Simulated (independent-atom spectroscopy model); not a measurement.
## X-ray fluorescence of Li₃MnF₅

Material: Li₃MnF₅, density 2.89 g/cm³ (from a DFT-relaxed cell). Calculated with the Sherman equation for a thick sample under monochromatic light: primary fluorescence only, ideal detector. Only a fixed set of main lines is modelled (Kα, Kβ; from Sc Lℓ, Lη, Lα, Lβ1-4,6,15, Lγ1-3; from Gd Mα and Mβ, which are rough), and Siegbahn partners within 80 eV are merged at their weighted mean. Lines under 1 keV or 0.3 % are left out.

Input settings:

```yaml
task: "xrf"
elements: ["Li", "Mn", "F"]
counts: [3, 1, 5]
density: 2.89   # g/cm^3
photon_energy: 40.0   # keV
incidence_angle: 90   # deg
take_off_angle: 30   # deg
```

Conditions: 40 keV photons, incidence 90°, take-off 30° from the surface.

```
energy (keV)  assignment  relative intensity  depth (μm)
       5.895    Mn Kα1,2               100.0          36
       6.490    Mn Kβ1,3                17.6          47
```

The depth is the 1/e sampling depth of each line in this geometry.

No peak is listed for Li, F: its lines are not excited, lie outside the range or fall under the cut.
